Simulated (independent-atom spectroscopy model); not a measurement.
# X-ray reflectivity of In / GaAs

Simulated: specular X-ray reflectivity by Parratt recursion with Névot-Croce roughness and Henke factors; no beam divergence or background; θ is the grazing angle of incidence, not 2θ. Photon energy 17479.3 eV; layers from the top.

```csv
layer,density (g/cm³),thickness (nm),roughness of its top (nm)
In,6.42,2.46,0.48
GaAs,5.32,substrate,0.48
```

```
θ (°)  log₁₀ R
  0.1    -0.03
 0.15    -0.43
  0.2    -1.37
 0.25    -1.85
  0.3    -2.22
 0.35    -2.53
  0.4    -2.81
 0.45    -3.08
  0.5    -3.33
 0.55    -3.59
  0.6    -3.84
 0.65    -4.09
  0.7    -4.33
 0.75    -4.55
  0.8    -4.76
 0.85    -4.94
  0.9    -5.10
 0.95    -5.24
    1    -5.38
 1.05    -5.52
  1.1    -5.67
 1.15    -5.84
  1.2    -6.01
 1.25    -6.20
  1.3    -6.41
 1.35    -6.62
  1.4    -6.85
 1.45    -7.09
  1.5    -7.34
 1.55    -7.58
  1.6    -7.80
 1.65    -8.02
  1.7    -8.21
 1.75    -8.39
  1.8    -8.57
 1.85    -8.75
  1.9    -8.94
```

The reflectivity stays below one half from 0.15° on. Away from its ends the grid shows no minima deeper than 0.02 in log₁₀ R, and log₁₀ R is -8.9 at 1.9°.
